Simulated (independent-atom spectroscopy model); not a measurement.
## X-ray reflectivity of MoS₂ / TiN / Au / PbS / InP

Model calculation of the specular X-ray reflectivity by Parratt recursion with Névot-Croce roughness and Henke factors; no beam divergence or background; θ is the grazing angle of incidence, not 2θ. Photon energy 8047.8 eV; layers from the top.

```
layer  density (g/cm³)  thickness (nm)  roughness of its top (nm)
 MoS₂             4.87            22.8                       0.22
  TiN              4.5            1.91                       0.64
   Au            18.51            14.7                       0.31
  PbS             7.35            2.51                        0.1
  InP             4.81       substrate                        0.3
```

(θ (°), log₁₀ R): (0.070, -0.01), (0.090, -0.01), (0.110, -0.02), (0.130, -0.02), (0.150, -0.02), (0.170, -0.03), (0.190, -0.03), (0.210, -0.04), (0.230, -0.05), (0.250, -0.06), (0.270, -0.08), (0.290, -0.11), (0.310, -0.18), (0.330, -0.49), (0.350, -1.10), (0.370, -0.31), (0.390, -0.27), (0.410, -0.37), (0.430, -0.55), (0.450, -0.50), (0.470, -0.35), (0.490, -0.32), (0.510, -0.39), (0.530, -0.55), (0.550, -0.76), (0.570, -0.87), (0.590, -0.97), (0.610, -1.17), (0.630, -1.26), (0.650, -1.24), (0.670, -1.32), (0.690, -1.52), (0.710, -1.60), (0.730, -1.52), (0.750, -1.53), (0.770, -1.70), (0.790, -2.00), (0.810, -2.21), (0.830, -2.26), (0.850, -2.36), (0.870, -2.43), (0.890, -2.19), (0.910, -1.92), (0.930, -1.81), (0.950, -1.86), (0.970, -2.08), (0.990, -2.50), (1.010, -3.18), (1.030, -3.62), (1.050, -3.52), (1.070, -3.32), (1.090, -2.84), (1.110, -2.48), (1.130, -2.32), (1.150, -2.32), (1.170, -2.47), (1.190, -2.71), (1.210, -2.78), (1.230, -2.65), (1.250, -2.59)

The reflectivity stays below one half from 0.41° on. Away from its ends the grid shows 7 minima deeper than 0.02 in log₁₀ R, and log₁₀ R is -2.6 at 1.25°.
